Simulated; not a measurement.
## MnAu (P4/mmm): ferro- and antiferromagnetic starts

Geometry: a structure from the Materials Project, repeated to hold the magnetic orders; nothing is relaxed.

The runs share PBE, 9×9×5 k mesh, Fermi–Dirac smearing of 0.03 eV. PAW means the program on its default frozen-core files; AE-PAW is all-electron PAW on datasets made for the crystal. Site moments are integrated in spheres about the atoms, whose radii differ between the methods.

The first input and its command:

```yaml
crystal:
  lattice:
    - [3.188725, 0.0, 0.0]
    - [0.0, 3.188725, 0.0]
    - [0.0, 0.0, 6.619726]
  atoms:
    - { symbol: Mn, position: [0.5, 0.5, 0.25], spin: 4.0 }
    - { symbol: Mn, position: [0.5, 0.5, 0.75], spin: 4.0 }
    - { symbol: Au, position: [0.0, 0.0, 0.0] }
    - { symbol: Au, position: [0.0, 0.0, 0.5] }
magnetization:
  spin_polarized: true
kpoints:
  mp_grid: { grid: [9, 9, 5] }
scf:
  occupations: { method: fermi_dirac, width: 0.03 }
  lower_state_search: "off"
hamiltonian:
  xc: pbe
  pseudopotentials: { kind: paw }
output:
  forces: true
  stress: true
  eigenvalues: true
  populations: true
  write_density: true
  write_potential: true
  elf: true
  volumetric_format: npy
```

Command: `dft run input.yaml --threads 2 --pin off --max-ram 6144MiB --backend cpu --events-out ev --progress --plain --runs-dir out`

The input for «start Mn1↑ Mn2↓» by PAW differs from it in these lines, output keys apart:

```diff
-    - { symbol: Mn, position: [0.5, 0.5, 0.75], spin: 4.0 }
+    - { symbol: Mn, position: [0.5, 0.5, 0.75], spin: -4.0 }
```

Energies count from the run that starts all moments parallel. Patterns list the atoms that start with 0.5 μB or more.

```
               start  ΔF PAW (meV/atom)  ΔF AE-PAW (meV/atom)  largest moment, PAW (μB)  M, PAW (μB/cell)  order at the end, PAW  P, PAW (GPa)
          Mn1↑, Mn2↑                0.0                   0.0                      3.98              8.33                   kept          -1.2
          Mn1↑, Mn2↓              -47.1                 -47.2                      3.97              0.00                   kept          -2.4
no spin polarisation                  ?                     –                      0.00              0.00                      –         -19.3
```

Task: Give the missing entry: row "no spin polarisation", column "ΔF PAW (meV/atom)".

Result: +822.2.

Task: Map the PAW energies of the orders that kept their pattern on E = −Σ J s_i s_j over ordered pairs, with couplings only between Mn atoms 3.31 Å apart. What J follows?

Result: Per Mn atom, ΔE = Σ J·(n_parallel state − n_order), where n is the mean of Σ s_i s_j over a shell: Mn1↑, Mn2↓ has ΔE = -94.3 meV and Δn = 4.0. This gives J(3.31 Å) = -23.57 meV, which fits exactly since there are as many orders as couplings. 

The lowest of these ends as follows. Site moments (μB): Mn1 3.97, Mn2 -3.97, Au3 0.00, Au4 0.00. Cell moment 0.00 μB. Orders of other supercells weren't tried and can lie lower.

The runs typed with the search for lower states off end where their start leads. Spin–orbit coupling is left out although heavy atoms are present. These are results for the start and cell typed. The real compound can order otherwise, in a larger cell, or not at all, since semilocal functionals at zero temperature often overstate magnetism.

Timing: 5 timed runs behind this (inputs of 4 atoms) took 1.4 to 21 s of wall time each (median 8.5 s), on 2 threads of Intel Xeon 6975P-C (Granite Rapids). The hosts were shared, and the program was a development build.
